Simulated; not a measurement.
Given:

SrIr₂ (cubic Laves, MgCu2 type), conventional cell a = b = c = 7.7459 Å, α = β = γ = 90.00°. The calculation uses the primitive cell of 6 atoms, to which meshes and values per cell refer.

The volume is varied about the relaxed value V₀ at fixed cell shape. Symmetry pins the atoms to their sites.

Level of theory: PBE (plane waves to 420 eV, PAW, scalar-relativistic). k mesh 11×11×11 (Γ-centred), Fermi-Dirac smearing 0.05 eV. E stands for the smeared free energy. Compression counts positive. Spin-orbit coupling is left out, though Ir is heavy. SrIr2 is run without spin polarisation. SrIr2 was relaxed with its symmetry unable to fall. ΔE is measured from the relaxed starting cell.

The scan covers V/V₀ from 0.840 to 1.160 in 13 points.

**Question.** What is ΔE at V/V₀ = 1.160?

**Answer.** 171 meV/atom.

**Question.** What pressure does the cell carry at V/V₀ = 0.840?

**Answer.** 39.0 GPa.

**Question.** What is ΔE at V/V₀ = 0.840?

**Answer.** 319 meV/atom.

(Under strain, the slope of the energy per volume gives the stress and its curvature an elastic modulus.)
